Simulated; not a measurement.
**HfSi2C3 — quadrupolar parameters**

The cell is an entry of the Crystallography Open Database (COD), relaxed with PBE at fixed cell and then changed (all 2 Si of one site replaced by Hf, ions relaxed).

```xyz
12
Lattice="3.0950 0.0000 0.0000 -1.5475 2.6803 0.0000 0.0000 0.0000 15.1700" Properties=species:S:1:pos:R:3 pbc="T T T"
Hf    0.0000    0.0000    1.8563
Hf    0.0000    0.0000    9.4413
Si    0.0000    1.7869    4.5384
Si    1.5475    0.8934   12.1234
Si    0.0000    1.7869   14.4599
Si    1.5475    0.8934    6.8749
C     0.0000    0.0000   -0.2278
C     0.0000    0.0000    7.3572
C     0.0000    1.7869    2.7572
C     1.5475    0.8934   10.3422
C     0.0000    1.7869   12.6447
C     1.5475    0.8934    5.0597
```

Atoms are numbered from 1 in the order listed; like atoms form one site, named after its first atom.

All values are calculated (DFT, PBE, plane waves and PAW (field gradients read without the response of the frozen cores, which leaves them typically 4 to 6 % off), scalar-relativistic, 420 eV cutoff, Γ-centred 10×10×2 k-points, Fermi–Dirac smearing 0.02 eV), not measured.

C_Q = eQV_zz/h, which is 24.18 MHz for Q = 1 b and V_zz = 10²¹ V/m²; η = (V_xx − V_yy)/V_zz. ν_Q = 3|C_Q|/[2I(2I − 1)].

¹⁷⁹Hf: I = 9/2, Q = 3793 mb. Q values from Pyykkö, Mol. Phys. 116, 1328 (2018).

Problem. Which values are expected at the nuclei?

Solution. 

```json
{"site": "Hf", "atoms (order as listed)": "1, 2", "first shell": "4 C at 2.00–2.08 Å", "C_Q (MHz)": "-714", "η": "0.00", "ν_Q (MHz)": "29.7"}
```

An axis of threefold or higher order runs through Hf, so V_zz lies along it and η is zero.

Si, C have no stable isotope with a ground-state quadrupole moment in the table, so these sites are left out.

The substituted crystal keeps its parent's cell, where the PBE pressure is 39 GPa, so with PBE the cell would grow if it were relaxed. Without spin–orbit coupling the gradients at and beside Hf can be off by some per cent, at some sites by more.

The relaxation (5 steps) took 53 s of wall time (53 s of CPU time) and 0.56 GiB at its peak, on 1 thread of AMD EPYC 9R14 (Zen 4) (x86_64; 16 cores open to the job, memory cap 3.0 GiB, no GPU), a shared host with a load of 0.2 a core.
